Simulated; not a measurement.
**How settings move the G0W0 gap of BeSnP2 (ordering on zincblende)**

An ordered 4-atom cell of BeSnP2 on the zincblende lattice (R3m), relaxed with r2SCAN; one-shot G0W0 without spin-orbit coupling. (Calculated; spin-unpolarised; the phase may be known or hypothetical.)

```yaml
crystal:
  lattice:
    - [1.91885, 1.10785, 6.30084]
    - [-1.91885, 1.10785, 6.30084]
    - [0.00000, -2.21570, 6.30084]
  atoms:
    - { symbol: Be, position: [0.00690, 0.00690, 0.00690] }
    - { symbol: Sn, position: [0.49238, 0.49238, 0.49238] }
    - { symbol: P, position: [0.36227, 0.36227, 0.36227] }
    - { symbol: P, position: [0.88845, 0.88845, 0.88845] }
```

Gaps are read over the mesh points alone. G0W0 here is at a finite number of bands, screening cutoff and k mesh, not at the basis limit.

| start | potentials | frequency model | mesh | empty bands | screening cutoff (eV) | Kohn-Sham gap (eV) | G0W0 gap (eV) | rough cost |
| --- | --- | --- | --- | --- | --- | --- | --- | --- |
| PBE | PAW | contour deformation | 4×4×4 | 130 | 80 | 0.52 | 1.10 | 90 core-seconds |
| PBE | PAW | contour deformation | 4×4×4 | 302 | 140 | 0.52 | 1.12 | 8 core-minutes |
| PBE | PAW | contour deformation | 4×4×4 | 555 | 210 | 0.52 | 1.11 | 30 core-minutes |
| HSE06 | PAW | contour deformation | 4×4×4 | 302 | 140 | 1.23 | 1.44 | 12 core-minutes |
| LDA | PAW | contour deformation | 4×4×4 | 302 | 140 | 0.37 | 1.05 | 7 core-minutes |
| r2SCAN | PAW | contour deformation | 4×4×4 | 302 | 140 | 0.77 | 1.28 | 8 core-minutes |
| PBE | PAW | Godby-Needs pole | 4×4×4 | 302 | 140 | 0.52 | 1.18 | 6 core-minutes |
| PBE | PAW | contour deformation | 6×6×6 | 130 | 80 | 0.52 | 1.12 | 12 core-minutes |

G0W0 moves the gap on the mesh from 0.52 eV (PBE) to 1.11 eV (Γ to F). Renormalisation factors Z lie between 0.73 and 0.78.

Raising bands and cutoff together moves the gap by +0.02 eV (80 to 140 eV), then -0.01 eV (140 to 210 eV); the last step is small, which bounds nothing strictly. Starting from HSE06 (1.23 eV against PBE's 0.52 eV) gives 1.44 eV, +0.32 eV from G0W0@PBE at the same screening cutoff. Starting from LDA (0.37 eV against PBE's 0.52 eV) gives 1.05 eV, -0.07 eV from G0W0@PBE at the same screening cutoff. Starting from r2SCAN (0.77 eV against PBE's 0.52 eV) gives 1.28 eV, +0.16 eV from G0W0@PBE at the same screening cutoff. The Godby-Needs plasmon pole differs from contour deformation by +0.06 eV. A 6×6×6 mesh in place of 4×4×4 changes the opening over PBE by +0.02 eV (the gap on the mesh by +0.02 eV). On these meshes the dielectric constant comes out too large, which adds an error that these runs don't bound. r2SCAN runs take a wave cutoff of 500 eV.

Hardware used for the timed runs behind this: 2 threads of Arm Neoverse V2. The hosts were shared, and the program was a development build.
